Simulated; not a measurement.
**YN (rock salt), frozen-phonon scan**

YN (rock salt)

```
CELL_PARAMETERS angstrom
      0.00000     4.90584     4.90584
      2.45292     2.45292     4.90584
      2.45292     2.45292     0.00000
ATOMIC_POSITIONS crystal
  Y  0.00000 0.50000 0.50000
  Y  0.50000 0.50000 0.50000
  N  0.00000 0.00000 0.00000
  N  0.50000 0.00000 0.00000
```

A phonon eigenvector at X = (0.5, 0.5, 0.0) is frozen into this cell: atom i moves by Q times the vector below, so Q is the largest atomic displacement, in Å. The cell is held. (q is in reciprocal vectors of the primitive cell; the cell shown is doubled to hold the pattern.)

```csv
atom,x,y,z
Y1,0.000,0.000,-1.000
Y2,0.000,0.000,1.000
N3,0.000,0.000,0.611
N4,0.000,0.000,-0.611
```

Computed with PBE (plane waves to 420 eV, PAW, scalar-relativistic). k mesh 12×12×12 (Γ-centred), Fermi-Dirac smearing 0.05 eV. The energy includes the smearing's −TS. Stress and pressure are positive under compression. The relaxation of YN began in Pnma and ended in this group. YN is run without spin polarisation. YN was relaxed with its symmetry unable to fall. ΔE is measured from the undisplaced structure.

```
Q (Å)   ΔE (eV/cell)  P (GPa)  −dE/dQ from forces (eV/Å)
------  ------------  -------  -------------------------
-0.100        0.1768     2.30                      3.686
-0.083        0.1212     1.59                      2.995
-0.067        0.0768     1.01                      2.346
-0.050        0.0428     0.56                      1.731
-0.033        0.0189     0.25                      1.140
-0.017        0.0047     0.06                      0.566
0.000         0.0000    -0.01                      0.000
0.017         0.0047     0.06                     -0.566
0.033         0.0189     0.25                     -1.140
0.050         0.0428     0.56                     -1.731
0.067         0.0768     1.01                     -2.346
0.083         0.1212     1.59                     -2.995
0.100         0.1768     2.30                     -3.686
```

Derived quantities:

The energy at Q = 0.100 Å is 176.8 meV/cell. Space group of the distorted cell: P4/nmm (No. 129), lowered from Fm-3m. Symmetry of the curve: even: the same for both signs. Shape of the curve: a single well with its minimum at or next to zero displacement. Harmonic wavenumber from the curvature (finite differences): 221 cm⁻¹. Wavenumber by perturbation theory (DFPT, on another k mesh): 221 cm⁻¹.

(For displaced atoms, the force is minus the slope of the energy, and its curvature is a force constant, which sets phonon frequencies.)
